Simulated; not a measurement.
Nb2OSeTe:
```xyz
5
Lattice="4.1245 0.0000 0.0000 0.0000 4.1245 0.0000 0.0000 0.0000 34.0000" Properties=species:S:1:pos:R:3 pbc="T T F"
O      0.0000     0.0000    16.5752
Nb     2.0623     0.0000    16.8943
Nb     0.0000     2.0623    16.8943
Te     2.0623     2.0623    18.9297
Se     2.0623     2.0623    15.0703
```
The layer is periodic in x and y and isolated along z.

Relaxed with PBE. Special points in fractions of this cell's reciprocal vectors: M (0.500, 0.500, 0.000); Γ (0.000, 0.000, 0.000); X (0.000, 0.500, 0.000).

List the band energies nearest the Fermi level at these points for plane-wave PAW PBE with spin–orbit coupling.

In eV from the Fermi level; about four levels below and three above (degenerate sets whole), none deeper than 8.9 eV; points with the same levels are listed once.

| k | below | above |
|---|---|---|
| M | -1.39 -1.39 -1.33 -1.33 | 0.14 0.14 1.31 1.31 |
| Γ | -1.61 -1.61 -0.89 -0.89 | 0.03 0.03 0.84 0.84 |
| X | -0.80 -0.80 -0.40 -0.40 | 0.03 0.03 0.39 0.39 |

Space group P4mm (V2Se2O-type). The layer was typed in or built on a layer type; whether it exists free-standing was not checked. The cell was relaxed with PBE under the symmetry of its start; whether a distortion lowers the energy is not shown. The workflow began spin-polarised and lost its moments.

Potentials: the later of the program's two PAW sets.
